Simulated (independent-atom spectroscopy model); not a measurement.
**X-ray reflectivity of LiF / Ta / SiC**

Calculated: specular X-ray reflectivity by Parratt recursion with Névot-Croce roughness and Henke factors; no beam divergence or background; θ is the grazing angle of incidence, not 2θ. Photon energy 8047.8 eV; layers from the top.

| layer | density (g/cm³) | thickness (nm) | roughness of its top (nm) |
| --- | --- | --- | --- |
| LiF | 2.62 | 41.9 | 0.59 |
| Ta | 15.36 | 3.77 | 0.57 |
| SiC | 3.21 | substrate | 0.57 |

(θ (°), log₁₀ R): (0.070, 0.00), (0.090, 0.00), (0.110, 0.00), (0.130, 0.00), (0.150, 0.00), (0.170, 0.00), (0.190, -0.01), (0.210, -0.01), (0.230, -0.03), (0.250, -0.16), (0.270, -0.08), (0.290, -0.25), (0.310, -0.26), (0.330, -0.21), (0.350, -0.32), (0.370, -0.49), (0.390, -0.42), (0.410, -0.41), (0.430, -0.53), (0.450, -0.68), (0.470, -0.65), (0.490, -0.62), (0.510, -0.71), (0.530, -0.87), (0.550, -0.92), (0.570, -0.87), (0.590, -0.90), (0.610, -1.04), (0.630, -1.18), (0.650, -1.17), (0.670, -1.14), (0.690, -1.21), (0.710, -1.38), (0.730, -1.49), (0.750, -1.46), (0.770, -1.45), (0.790, -1.56), (0.810, -1.75), (0.830, -1.84), (0.850, -1.79)

The reflectivity stays below one half from 0.35° on. Away from its ends the grid shows 8 minima deeper than 0.02 in log₁₀ R, and log₁₀ R is -1.8 at 0.85°.
